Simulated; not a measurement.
An ordered 4-atom cell of ZnCdO₂ on the zincblende lattice (R3m), relaxed with r2SCAN in a PAW code. It is trigonal, R3m (No. 160); a = 3.363 Å, c = 17.013 Å in the conventional setting, 13.89 Å³ an atom. Zn has 4 O at 1.93–2.03 Å; Cd has 4 O at 2.16–2.19 Å; O has 3 Zn at 2.03 Å and 1 Cd at 2.19 Å; O has 1 Zn at 1.93 Å and 3 Cd at 2.16 Å.

The axes x, y and z are those of this cell:
```
Zn Cd O
1.0
     1.68156    0.97085    5.67090
    -1.68156    0.97085    5.67090
     0.00000   -1.94169    5.67090
Zn Cd O
1 1 2
Direct
  0.99946 0.99946 0.99946
  0.49678 0.49678 0.49678
  0.36796 0.36796 0.36796
  0.88580 0.88580 0.88580
```

Unstrained: The r2SCAN gap is direct at Γ: 0.371 eV. The HSE06 gap is direct at Γ: 1.412 eV. Meshes: r2SCAN 8×8×8, HSE06 6×6×6. Strains are changes of length per length. After each strain the atoms were relaxed again with r2SCAN within the symmetry that the strain leaves, so tilts or polar shifts that break it weren't tested; points keep the names that they have in the unstrained zone. The calculation is spin-unpolarised, and the structure need not be a phase that has been made.

**Question.** Apply uniaxial -5.35 % along x, other directions held. How far does the gap move, against the unstrained cell?

**Answer.** r2SCAN: the gap goes from 0.371 to 0.349 eV (-0.022 eV); with r2SCAN the top three valence levels at Γ, grouped 2+1 from the top over 117 meV, become 1+1+1 over 216 meV. The r2SCAN energy rises by 19.9 meV an atom.

Spin-orbit coupling is left out.

The splittings at Γ are without spin-orbit coupling, which regroups them where it is of like size or larger.

Timing: 6 timed runs behind this (inputs of 4 atoms) took 6.2 s to 2.6 min of wall time each (median 39 s), on 2 to 4 threads of Arm Neoverse V2 (where recorded). Among them: r2SCAN single point (2 runs), 13 to 18 s each on 2 to 4 threads; r2SCAN relaxation, 60 s on 2 threads; HSE06 single point, 2.6 min on 2 threads. The times give a sense of scale, and aren't a controlled comparison. Some hosts were shared with other jobs. The program was a development build.
